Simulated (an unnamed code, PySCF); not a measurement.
Q: Name substances whose values fall in all of these windows: orbital gap 2.9 to 3.9 eV (PBE/def2-TZVPD, PySCF); atomisation energy 610 to 770 kcal/mol (CCSD(T)/CBS(cc-pV(T+d)Z,cc-pV(Q+d)Z) + [CCSDT(Q) - CCSD(T)]/cc-pV(D+d)Z + core + X2C, the unnamed code); highest occupied level -9.8 to -6.9 eV (ωB97X/def2-TZVPD, PySCF).

A: This is not unique; one that fits is 

| substance | orbital gap | atomisation energy | highest occupied level | conditions |
|---|---|---|---|---|
| CH4N2S (SMILES NC(N)=S) | 3.61 eV | 698.8 kcal/mol | -8.46 eV | gas phase, geometry B3LYP-D3(BJ)/def2-SVP; electronic, to ground-state atoms. No spin-orbit coupling |

Stability and synthesis are not judged here.
